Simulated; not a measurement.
Ta$_{2}$N:
```yaml
crystal:
  lattice:
    - [5.29091, 0.00000, 0.00000]
    - [-2.64546, 4.58207, 0.00000]
    - [0.00000, 0.00000, 4.93050]
  atoms:
    - { symbol: Ta, position: [0.66697, 0.66697, 0.75315] }
    - { symbol: Ta, position: [0.33303, 0.33303, 0.24685] }
    - { symbol: Ta, position: [0.33303, 0.00000, 0.75315] }
    - { symbol: Ta, position: [0.66697, 0.00000, 0.24685] }
    - { symbol: Ta, position: [0.00000, 0.33303, 0.75315] }
    - { symbol: Ta, position: [0.00000, 0.66697, 0.24685] }
    - { symbol: N, position: [0.66667, 0.33333, 0.50000] }
    - { symbol: N, position: [0.33333, 0.66667, 0.50000] }
    - { symbol: N, position: [0.00000, 0.00000, 0.00000] }
```

Relaxed with r²SCAN. Special points in fractions of this cell's reciprocal vectors: Γ (0.000, 0.000, 0.000); M (0.500, 0.000, 0.000); K (0.333, 0.333, 0.000); A (0.000, 0.000, 0.500); L (0.500, 0.000, 0.500); H (0.333, 0.333, 0.500); H2 (0.333, 0.333, -0.500).

List the band energies nearest the Fermi level at these points for DFT-r²SCAN with PAW potentials.

In eV from the Fermi level; about four levels below and three above (degenerate sets whole), none deeper than 8.9 eV; points with the same levels are listed once.

```tsv
k	below	above
Γ	-0.54 -0.54 -0.46 -0.04 -0.04	0.81 0.81 1.79 1.79
M	-2.59 -2.32 -2.10 -1.58	0.34 0.60 1.01
K	-3.15 -3.15 -2.00 -2.00 -1.78	0.75 0.75 1.20
A	-1.90 -1.90 -1.51 -1.51 -0.97	0.64 0.64 0.96
L	-1.38 -1.28 -0.86 -0.21	0.15 0.20 0.64
H	-1.58 -1.58 -0.57 -0.57	0.75 0.93 1.36 1.36
```

Space group P-31m. The first step of the workflow began from a Materials Project structure, measured or hypothetical; the Crystallography Open Database copy checked does not list it. Its standing as an ambient phase is unchecked. Symmetry was held in the r²SCAN relaxation; whether a distortion lowers the energy is not shown. The run is not spin-polarised. With an odd number of electrons in the cell and no spin polarisation, the count alone makes it a metal. Scalar-relativistic: spin–orbit coupling is off unless named, which matters more the heavier the elements.

Potentials: the later of the program's two PAW sets.
